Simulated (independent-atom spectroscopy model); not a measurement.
Simulated ion backscattering from a thin film (Rutherford cross sections with L'Ecuyer screening, mean atomic weights, no energy loss or resonances); ideal resolution, and atoms about as light as the ion give no peak. Conditions: 2 MeV ⁷Li ions, scattering angle 160°.

**Question.** Which composition gives this spectrum?

```tsv
energy (keV)	relative intensity
321	4.9
1007	14.5
1086	8.1
1721	100.0
```

In this model the signal per atom, relative to the largest, is 0.00822 for the peak at 321, 0.0723 for the peak at 1007, 0.0807 for the peak at 1086, 1.00 for the peak at 1721.

A. Ca₂Sc₂TaO₅
B. Ca₂ScTa₂O₈
C. Ca₂ScTaO₆
D. Ca₂ScTa₃O₅

**Answer.** C. Assignments: 321 O, 1007 Ca, 1086 Sc, 1721 Ta. Intensity over signal per atom gives O 4.9/0.00822 ≈ 600, Ca 14.5/0.0723 ≈ 200, Sc 8.1/0.0807 ≈ 100, Ta 100.0/1.00 ≈ 100, in the ratio 6 : 2 : 1 : 1.
